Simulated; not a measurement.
HfGeSe:
```
HfGeSe
1.0
    3.72830     0.00000     0.00000
    0.00000     3.72830     0.00000
    0.00000     0.00000     8.24646
Hf Ge Se
2 2 2
Direct
  0.00000   0.50000   0.73856
  0.50000   0.00000   0.26144
  0.00000   0.00000   0.00000
  0.50000   0.50000   0.00000
  0.50000   0.00000   0.61976
  0.00000   0.50000   0.38024
```

Relaxed with PBE. Special points in fractions of this cell's reciprocal vectors: Γ (0.000, 0.000, 0.000); X (0.000, 0.500, 0.000); M (0.500, 0.500, 0.000); Z (0.000, 0.000, 0.500); R (0.000, 0.500, 0.500); A (0.500, 0.500, 0.500).

Problem. List the band energies nearest the Fermi level at these points for PBE (plane waves, PAW).

Solution. In eV from the Fermi level; about four levels below and three above (degenerate sets whole), none deeper than 8.9 eV; points with the same levels are listed once.

```json
[
 {"k": "Γ", "below": "-1.89 -1.89 -1.00 -0.16", "above": "0.18 1.37 1.41 1.41"},
 {"k": "X", "below": "-1.98 -1.98 -0.61 -0.61", "above": "0.52 0.52 1.77 1.77"},
 {"k": "M", "below": "-3.88 -3.88 -2.31 -2.31", "above": "2.60 2.60 3.06 3.06"},
 {"k": "Z", "below": "-2.83 -2.83 -2.40 -1.86 -1.86", "above": "0.28 0.80 1.41"},
 {"k": "R", "below": "-1.76 -1.76 -0.34 -0.34", "above": "0.71 0.71 1.85 1.85"},
 {"k": "A", "below": "-3.54 -3.54 -2.39 -2.39", "above": "1.05 1.05 2.67 2.67"}
]
```

Space group P4/nmm. The workflow started from a Materials Project entry (that database holds measured and hypothetical structures alike); the Crystallography Open Database files this formula in space group No. 129, but the cells were not matched. Whether it is the stable phase at ambient conditions was not checked. Symmetry was held in the PBE relaxation; whether a distortion lowers the energy is not shown. No spin polarisation was allowed. Scalar-relativistic: spin–orbit coupling is off unless named, which matters more the heavier the elements.

Potentials: the later of the program's two PAW sets.
